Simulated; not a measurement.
KLuS₂ in space group R-3m (No. 166; Lu on 3b, K on 3a, S on 6c) under volume change, plane-wave PAW r²SCAN, shape and atoms relaxed at each volume.

```tsv
V (Å³/atom)	E − E(relaxed) (meV/atom)	P (GPa)	gap on the k-mesh (eV)
22.469	36.8	5.78	2.41
23.210	15.4	3.53	2.52
23.951	3.6	1.62	2.62
24.691	0.0	0.00	2.70
25.432	3.3	-1.38	2.78
26.173	12.4	-2.54	2.84
26.914	26.5	-3.52	2.90
```

Q: What does a third-order Birch–Murnaghan fit give for V₀, B₀ and B′?

A: V₀ = 24.69 Å³/atom, B₀ = 49.6 GPa, B′ = 4.5.

Q: How does the gap respond to pressure near equilibrium?

A: dE_g/d ln V ≈ 2.7 eV, so dE_g/dP = −(dE_g/d ln V)/B₀ ≈ -54 meV/GPa (for the gap sampled on this mesh).

The workflow started from an entry of the Crystallography Open Database (COD, 301 K). Whether it is the stable phase at ambient conditions was not checked. Symmetry was held in the r²SCAN relaxation; whether a distortion lowers the energy is not shown. Scalar-relativistic: spin–orbit coupling is off unless named, which matters more the heavier the elements.

Potentials: the later of the program's two PAW sets.
